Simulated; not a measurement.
SnO$_{2}$:
```xyz
6
Lattice="4.7685 0.0000 0.0000 0.0000 4.7685 0.0000 0.0000 0.0000 3.2114" Properties=species:S:1:pos:R:3 pbc="T T T"
Sn     0.0000     0.0000     0.0000
Sn     2.3843     2.3843     1.6057
O      3.8449     3.8449     1.6057
O      0.9236     0.9236     1.6057
O      1.4606     3.3079     0.0000
O      3.3079     1.4606     0.0000
```

Relaxed with PBEsol. Special points in fractions of this cell's reciprocal vectors: Γ (0.000, 0.000, 0.000); X (0.000, 0.500, 0.000); M (0.500, 0.500, 0.000); Z (0.000, 0.000, 0.500); R (0.000, 0.500, 0.500); A (0.500, 0.500, 0.500).

Task: List the band energies nearest the valence-band maximum at these points for DFT-PBEsol with PAW potentials.

Result: In eV from the valence-band maximum; about four levels below and three above (degenerate sets whole), none deeper than 8.9 eV; points with the same levels are listed once.

| k | below | above |
|---|---|---|
| Γ | -1.26 -1.26 -0.77 -0.77 0.00 | 0.92 5.87 6.06 6.06 |
| X | -1.21 -1.21 -0.63 -0.63 | 4.14 4.14 6.82 6.82 |
| M | -1.34 -1.34 -0.89 -0.89 | 4.54 4.54 7.25 7.25 |
| Z | -1.64 -1.64 -1.24 -1.24 | 5.88 5.88 9.45 9.45 |
| R | -1.08 -1.08 -0.73 -0.73 | 6.16 6.16 7.75 7.75 |
| A | -0.95 -0.95 -0.82 -0.82 | 4.57 4.57 8.63 8.63 |

Space group P4_2/mnm (rutile). The cell was relaxed with PBEsol under the symmetry of its start. Spin–orbit coupling is left out wherever it is not named.

Potentials: the earlier of the program's two PAW sets. The files were generated under PBE; for other functionals the program regenerates the frozen cores, and for LDA and PBEsol the local potential too.
